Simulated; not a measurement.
How the vibrations of TiAl₂ change with volume

Theory: DFT LDA, scalar-relativistic, plane waves, PAW. Plane waves to 420 eV; Γ-centred k mesh 10×10×10; Fermi-Dirac smearing of 0.15 eV. No spin polarisation. Phonons by linear response, acoustic sum rule imposed.

Equilibrium structure at this level:
```yaml
crystal:
  lattice:
    - [1.93514, -5.97825, 0.00000]
    - [1.93514, 5.97825, 0.00000]
    - [0.00000, 0.00000, 3.92661]
  atoms:
    - { symbol: Ti, position: [0.65611, 0.34389, 0.00000] }
    - { symbol: Ti, position: [0.34389, 0.65611, 0.00000] }
    - { symbol: Al, position: [0.00000, 0.00000, 0.00000] }
    - { symbol: Al, position: [0.82700, 0.17300, 0.50000] }
    - { symbol: Al, position: [0.17300, 0.82700, 0.50000] }
    - { symbol: Al, position: [0.50000, 0.50000, 0.50000] }
```

In a metal, frequencies depend on the k mesh and the smearing, soft modes most.

Cells at 0.98 and 1.02 times the equilibrium volume were relaxed in shape and atoms as far as symmetry leaves them free; γ = −d ln ν / d ln V, modes matched by rank.

(1) Give the optical frequencies at Γ (cm⁻¹) at the three volumes and the mode Grüneisen parameters.

(2) What pressures hold the two strained cells, and what bulk modulus follows?

Results:

(1)
```
0.98 V    V  1.02 V     γ  degeneracy
   230  223     217  1.44           1
   243  236     229  1.44           1
   247  240     233  1.54           1
   253  246     238  1.51           1
   255  247     239  1.58           1
   270  262     254  1.54           1
   296  287     278  1.54           1
   303  294     286  1.40           1
   322  312     302  1.56           1
   324  314     304  1.56           1
   330  320     310  1.56           1
   347  336     325  1.58           1
   356  345     335  1.56           1
   373  362     350  1.58           1
   374  362     351  1.61           1
```

(2) 2.52 GPa at 0.98 V and -2.28 GPa at 1.02 V, so B = −dP/d ln V ≈ 120 GPa.

Wall-clock times, where recorded: LDA fixed-volume relaxation (2 runs, 6 atoms), 24 to 25 s each; LDA cell relaxation (6 atoms), 55 s; LDA phonon run (3 runs), 2.7 to 5.6 min each. They ran on 2 threads of various Arm Neoverse and Intel Xeon processors. Launch command of the longest: `dft run input.yaml --threads 2 --pin off --max-ram 7168MiB --backend cpu --events-out ev --progress --plain --runs-dir out`. The times give a sense of scale, and aren't a controlled comparison. The hosts were shared, so the times are rough. The program was a development build.
